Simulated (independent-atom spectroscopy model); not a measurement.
## X-ray reflectivity of Bi₂Se₃ / Ta / BN / CoSi₂ / MgO

Model calculation of the specular X-ray reflectivity by Parratt recursion with Névot-Croce roughness and Henke factors; no beam divergence or background; θ is the grazing angle of incidence, not 2θ. Photon energy 8047.8 eV; layers from the top.

```
 layer  density (g/cm³)  thickness (nm)  roughness of its top (nm)
Bi₂Se₃              6.7            11.3                       0.42
    Ta               15             3.5                        0.1
    BN             1.95            2.88                       0.79
 CoSi₂             4.45            10.3                       0.21
   MgO             3.58       substrate                       0.15
```

```tsv
θ (°)	log₁₀ R
0.09	-0.02
0.13	-0.03
0.17	-0.04
0.21	-0.06
0.25	-0.08
0.29	-0.12
0.33	-0.21
0.37	-0.44
0.41	-0.99
0.45	-1.71
0.49	-1.03
0.53	-0.87
0.57	-0.94
0.61	-1.14
0.65	-1.45
0.69	-1.75
0.73	-1.71
0.77	-1.57
0.81	-1.55
0.85	-1.67
0.89	-1.90
0.93	-2.25
0.97	-2.73
1.01	-2.99
1.05	-2.81
1.09	-2.75
1.13	-2.88
1.17	-3.10
1.21	-3.22
1.25	-3.26
1.29	-3.38
1.33	-3.61
1.37	-3.97
1.41	-4.66
1.45	-4.28
1.49	-3.67
1.53	-3.44
1.57	-3.42
1.61	-3.53
1.65	-3.69
1.69	-3.87
1.73	-4.14
1.77	-4.60
1.81	-4.84
1.85	-4.48
1.89	-4.16
1.93	-3.91
1.97	-3.75
2.01	-3.72
2.05	-3.83
2.09	-4.06
2.13	-4.37
2.17	-4.55
2.21	-4.46
2.25	-4.29
2.29	-4.21
2.33	-4.26
2.37	-4.44
2.41	-4.70
2.45	-4.87
```

The reflectivity stays below one half from 0.37° on. Away from its ends the grid shows 6 minima deeper than 0.02 in log₁₀ R, and log₁₀ R is -4.9 at 2.45°. Above the critical angle this step would barely resolve the fastest fringes.
